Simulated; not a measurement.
Starting cell, CaTiO3 (cubic perovskite):

```
CaTiO3
1.0
    3.84096     0.00000     0.00000
    0.00000     3.84096     0.00000
    0.00000     0.00000     3.84096
Ca Ti O
1 1 3
Direct
  0.00000   0.00000   0.00000
  0.50000   0.50000   0.50000
  0.00000   0.50000   0.50000
  0.50000   0.50000   0.00000
  0.50000   0.00000   0.50000
```

Scan: atom 5 (O, nearest neighbour Ti at 1.920 Å; its periodic images, 3.8 Å or more away, move with it) is displaced along Cartesian [111], direction (0.577, 0.577, 0.577) in Cartesian axes, by s. The other atoms stay.

The numbers are results of PBEsol (plane waves to 420 eV, PAW, scalar-relativistic), not measurements. k mesh 7×7×7 (Γ-centred), Fermi-Dirac smearing 0.05 eV. E stands for the smeared free energy. Compression counts positive. F∥ is the force on the atom along that direction. F⊥ is the part of the force across the line. CaTiO3 is run without spin polarisation. CaTiO3 was relaxed with its symmetry unable to fall. This is a high-temperature form of CaTiO3. ΔE is measured from the undisplaced structure.

| s (Å) | ΔE (eV/cell) | P (GPa) | F∥ (eV/Å) | |F⊥| (eV/Å) |
|---|---|---|---|---|
| -0.380 | 0.535 | 4.83 | 2.990 | 2.855 |
| -0.304 | 0.335 | 3.11 | 2.300 | 2.157 |
| -0.228 | 0.184 | 1.76 | 1.663 | 1.534 |
| -0.152 | 0.081 | 0.79 | 1.075 | 0.980 |
| -0.076 | 0.020 | 0.20 | 0.527 | 0.476 |
| 0.000 | 0.000 | 0.00 | 0.000 | 0.000 |
| 0.076 | 0.020 | 0.20 | -0.527 | 0.476 |
| 0.152 | 0.081 | 0.79 | -1.075 | 0.980 |
| 0.228 | 0.184 | 1.76 | -1.663 | 1.534 |
| 0.304 | 0.335 | 3.11 | -2.300 | 2.157 |
| 0.380 | 0.535 | 4.83 | -2.990 | 2.855 |

Derived quantities:

```
Item                                                                                                                                                 Result
--------------------------------------------------------  -------------------------------------------------------------------------------------------------
Energy at s = 0.380 Å                                                                                                                          535 meV/cell
Force along the line at s = -0.380 Å                                                                                                              2.99 eV/Å
Symmetry of the curve                                                                                                         even: the same for both signs
Shape of the curve                                                                           a single well with its minimum at or next to zero displacement
Force constant k = d²E/ds² at s = 0 (finite differences)                                                                                         6.88 eV/Å²
Harmonic estimate at the end of the scan                  ½ks² = 497 meV/cell against the computed 535 meV/cell, so the well is stiffer than harmonic there
```

The 11 points together took roughly 90 core-seconds.

(For displaced atoms, the force is minus the slope of the energy, and its curvature is a force constant, which sets phonon frequencies.)
